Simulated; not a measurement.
**ZnInNO: computed property card**

ZnInNO:
```
ZnInNO
1.0
    3.43928     0.00000     0.00000
   -1.71964     2.97850     0.00000
    0.00000     0.00000     5.39802
In Zn O N
1 1 1 1
Direct
  0.33333   0.66667   0.51024
  0.66667   0.33333   0.99672
  0.33333   0.66667   0.11100
  0.66667   0.33333   0.63204
```

Space group P3m1 (No. 156); conventional cell a = 3.4393 Å, b = 3.4393 Å, c = 5.3980 Å, α = 90.00°, β = 90.00°, γ = 120.00°.

Method: PBEsol in a plane-wave PAW code. The cell and atoms are relaxed at this level. Other levels are named where they apply.

### Cell and energy

```yaml
volume_per_atom: 13.82 Å³
density: 6.31 g/cm³
Formation energy from the elements (no fitted shifts): -0.66 eV/atom
```

### Electronic structure

```yaml
electronic_character: no gap, with almost no states at the Fermi level (zero-gap or semimetallic)
Density of states at the Fermi level: 0.01 states/eV per atom (mean over ±0.08 eV)
HSE06 gap on the PBEsol cell: 1.07 eV (a hybrid on a coarse mesh can open a false gap in a semimetal)
Gap with spin–orbit coupling: none (metallic)
```

### Mechanics

```yaml
Bulk modulus (Birch–Murnaghan fit): 133 GPa
Pressure derivative B′: 4.3
```

### Phonons

```yaml
highest_zone_centre_frequency: 555 cm⁻¹
zone_centre_stability: no imaginary mode at Γ
```

The start of the workflow was typed in or built on a structure type; neither database checked (COD, Materials Project) lists it. Its standing as an ambient phase is unchecked. The PBEsol relaxation kept the symmetry of its start. As this level gives no gap, phonon frequencies hold no LO–TO term and depend on the k-mesh and smearing (Fermi–Dirac, 0.1 eV here). The references are the lowest solids computed at this level, not always the standard phases (solids in place of the gases). Spin–orbit coupling is left out wherever it is not named.

Potentials: the earlier of the program's two PAW sets. The files were generated under PBE; for other functionals the program regenerates the frozen cores, and for LDA and PBEsol the local potential too.
